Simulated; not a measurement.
## Al3Ni2 (P-3m1), a vibration from a frozen displacement

All numbers below come from DFT PBE, scalar-relativistic, plane waves, PAW. Cutoff 420 eV, Γ-centred 15×15×10 k-points, Gaussian smearing of 0.15 eV. No spin polarisation. A magnetic state may lie lower. Energies are free energies at this smearing, counted from the undisturbed cell; pressure is positive in compression.

The undisturbed cell (relaxed at this level):

```
Al Ni
1.0
     4.04274    0.00000    0.00000
    -2.02137    3.50112    0.00000
     0.00000    0.00000    4.90537
Al Ni
3 2
Direct
  0.00000 0.00000 0.00000
  0.33333 0.66667 0.64762
  0.66667 0.33333 0.35238
  0.33333 0.66667 0.14658
  0.66667 0.33333 0.85342
```

Every Al atom is moved by x along the Cartesian unit vector (0.000, 0.000, 1.000); the cell and all other atoms stay fixed. The cell's volume is 69.43 Å³; the moved atoms weigh 80.945 u together and the others 117.387 u. Some rows repeat others by symmetry and weren't run.

```
  x (Å)  ΔE (meV/cell) total force on the moved atoms along the move (eV/Å) pressure (GPa)
-0.3000         767.58                                                5.5559          5.0653
-0.2625         575.98                                                4.6773          3.8572
-0.2250         415.84                                                3.8755          2.8257
-0.1875         284.53                                                3.1372          1.9643
-0.1500         179.90                                                2.4505          1.2672
-0.1125         100.24                                                1.8038          0.7299
-0.0750          44.25                                                1.1864          0.3488
-0.0375          11.02                                                0.5884          0.1212
 0.0000           0.00                                                0.0000          0.0458
 0.0375          11.02                                               -0.5884          0.1212
 0.0750          44.25                                               -1.1864          0.3488
 0.1125         100.24                                               -1.8038          0.7299
 0.1500         179.90                                               -2.4505          1.2672
 0.1875         284.53                                               -3.1372          1.9643
 0.2250         415.84                                               -3.8755          2.8257
 0.2625         575.98                                               -4.6773          3.8572
 0.3000         767.58                                               -5.5559          5.0653
```

Question: What frequency belongs to this motion?

Answer: The force constant is k = −dF/dx = 15.691 eV/Å², from the parabola through x = -0.0375, 0 and 0.0375. In every cell the moved atoms swing against the rest, so the mass is μ = m₁m₂/(m₁ + m₂) = 47.909 u, and ν̃ = 521.5 cm⁻¹ × √(|k|/μ) = 298 cm⁻¹. The pattern needn't be a normal mode: ν̃² is then a weighted mean of the squared nonzero frequencies at the zone centre of this cell, so it lies between the lowest and the highest of them.

Question: How far does the harmonic law reach?

Answer: At x = -0.300 Å, kx²/2 = 706.08 meV against the computed 767.58 meV (+8.7 %): the well stiffens in this direction at large amplitude.

Question: The pressure changes with x². What does that say about the frequency under compression?

Answer: With E = k(V)x²/2, k ∝ V^(−2γ) and x scaling with the cell as V^(1/3), P − P0 = −∂E/∂V = (2γ − 2/3) ΔE/V. At x = 0.0750 Å, V(P − P0) = 69.43 × 0.30303 / 160.2 eV = 131.32 meV and ΔE = 44.25 meV, so γ = 1/3 + V(P − P0)/(2ΔE) = 1.82. This is the Grüneisen parameter of the motion under uniform scaling of the cell: shrinking the cell evenly by 1 % in volume raises the frequency by about 1.82 %.

In a metal these slopes depend on the k mesh and the smearing.

Timing: 9 of the runs behind this (PBE single point; inputs of 5 atoms) needed 24 to 45 s of wall time each (median 44 s), on one thread (processor not recorded). The program was a development build.
